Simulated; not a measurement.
**In₆GeO: a first pass over candidate cells**

These are results of an electronic-structure code, DFT PBE, scalar-relativistic, plane waves, PAW, not measurements. The screen uses 420 eV, coarse Γ-centred meshes (up to 0.6 Å⁻¹ on the start cell), Gaussian smearing of 0.15 eV, tolerances of 0.08 eV/Å and 0.8 GPa and 16 steps at most, with the symmetry of each start kept. No spin polarisation. Energies are free energies per atom, good to about 0.1 eV/atom between metallic cells, end volumes are rough, and groups of ends are read at 0.1 Å.

The candidates are structure types from databases with the species swapped, cells proposed by chemical analogy and random cells on Wyckoff sites, with guessed sizes.

```
 #                    made from                       sites  V start (Å³/atom)
 1   proposed by analogy (Pm-3)          In 6f; Ge 1b; O 1a               21.6
 2        random sites (P4/mmm)  In 2g, 2f, 2e; Ge 1a; O 1b               27.6
 3        random sites (P4/mmm)      In 4n, 2e; Ge 1d; O 1b               21.6
 4         random sites (Pm-3m)          In 6f; Ge 1a; O 1b               25.4
 5         random sites (Pm-3m)      In 3d, 3c; Ge 1b; O 1a               26.1
 6         GdHoAl6 cell (P-6m2)      In 3k, 3j; Ge 1e; O 1b               24.2
 7         random sites (Pm-3m)      In 3c, 3d; Ge 1a; O 1b               24.3
 8         random sites (P-6m2)  In 3j, 1e, 2i; Ge 1b; O 1d               23.2
 9          ZrNiF6 cell (Fm-3m)         In 24e; Ge 4a; O 4b               30.0
10           Al6GeW cell (Pm-3)          In 6f; Ge 1b; O 1a               22.2
11        random sites (P6/mmm)          In 6j; Ge 1a; O 1b               24.9
12         GaGePt6 cell (I-42m)      In 8i, 4c; Ge 2a; O 2b               20.4
13            CuSnF6 cell (R-3)         In 18f; Ge 3a; O 3b               21.6
14   proposed by analogy (P312)          In 6l; Ge 1c; O 1e               21.6
15        random sites (I4/mmm)      In 8f, 4d; Ge 2b; O 2a               22.5
16        random sites (I4/mmm)      In 8h, 4e; Ge 2a; O 2b               25.1
17            CaPtF6 cell (R-3)         In 18f; Ge 3b; O 3a               24.0
18        random sites (I4/mmm)      In 8j, 4c; Ge 2b; O 2a               27.0
19        random sites (P4/mmm)      In 4o, 2g; Ge 1a; O 1c               26.7
20         random sites (F-43m)         In 24g; Ge 4d; O 4b               27.8
21    proposed by analogy (R-3)         In 18f; Ge 3b; O 3a               21.6
22        CaMg6Zr cell (P4/mmm)      In 2e, 4j; Ge 1b; O 1d               30.2
23  proposed by analogy (Fm-3m)         In 24e; Ge 4a; O 4b               27.6
24          random sites (R-3m)      In 9d, 9e; Ge 3b; O 3a               24.1
25         random sites (P-31m)          In 6k; Ge 1b; O 1a               24.2
26         random sites (P-3m1)          In 6i; Ge 1b; O 1a               27.6
27         random sites (Pm-3m)          In 6e; Ge 1b; O 1a               21.7
28           V6CoIr cell (Pm-3)          In 6f; Ge 1a; O 1b               21.8
29        random sites (P6/mmm)          In 6l; Ge 1a; O 1b               25.6
30        random sites (P6/mmm)          In 6l; Ge 1b; O 1a               25.4
31        Mn6PtRh cell (P4/mmm)  In 1c, 1d, 4i; Ge 1a; O 1b               24.1
```

Problem. Which candidates end lowest after the short relaxation, and how do the others rank?

Solution. The lowest end has space group R-3 (No. 148) and 24.0 Å³/atom; candidates 13, 17 and 21 all fall into it. The lowest start before relaxing, candidate 17, is one of them. 5 other ends lie within 0.1 eV/atom of it, so the top isn't resolved yet.

```csv
#,E start (eV/atom),E end (eV/atom),end group,V end (Å³/atom),finished,same end as
17,0.21,0.00,R-3,24.0,yes,-
13,0.83,0.00,R-3,23.9,yes,17
21,0.28,0.00,R-3,23.9,yes,17
25,2.50,0.01,P-31m,25.8,stopped early,-
14,0.36,0.02,C2,24.4,stopped early,-
12,0.23,0.03,I-42m,24.5,yes,-
30,3.67,0.04,P6/mmm,28.2,yes,-
6,0.54,0.05,P-6m2,24.6,yes,-
26,2.53,0.13,P-3m1,32.0,yes,-
24,0.36,0.19,R-3m,24.3,yes,-
5,0.22,0.21,Pm-3m,24.8,yes,-
7,0.21,0.21,Pm-3m,25.1,yes,5
29,6.30,0.22,P6/mmm,22.9,stopped early,-
31,0.25,0.24,P4/mmm,23.7,yes,-
22,0.46,0.26,P4/mmm,23.8,yes,-
10,0.29,0.26,Pm-3,23.9,yes,-
28,0.30,0.26,Pm-3,23.9,yes,10
1,0.32,0.26,Pm-3,23.8,yes,10
11,11.50,0.35,P6/mmm,32.0,yes,-
2,1.03,0.36,P4/mmm,34.7,yes,-
15,0.60,0.37,I4/mmm,24.7,yes,-
16,4.95,0.44,I4/mmm,34.9,yes,-
20,0.75,0.46,F-43m,29.2,yes,-
23,0.71,0.48,Fm-3m,35.6,yes,-
9,0.80,0.48,Fm-3m,35.3,yes,23
3,3.01,0.66,P4/mmm,31.2,yes,-
18,3.53,0.73,I4/mmm,42.2,yes,-
4,4.53,0.88,Pm-3m,60.0,yes,-
27,8.71,0.89,Pm-3m,56.0,yes,4
8,3.41,0.91,P-6m2,31.7,yes,-
19,2.88,1.18,P4/mmm,44.4,yes,-
```

Energies count from the lowest end; groups are read at 0.1 Å. Cells stopped early, at the step cap or the time limit, are upper bounds. Ends are matched loosely, so a merged end can be a slightly distorted copy, and ends listed apart can be strained forms of one structure.

The runs shown took about 26 CPU minutes on Arm Neoverse V2, a shared host. Some types were kept out of the candidates beforehand, so the set may lack a known form.
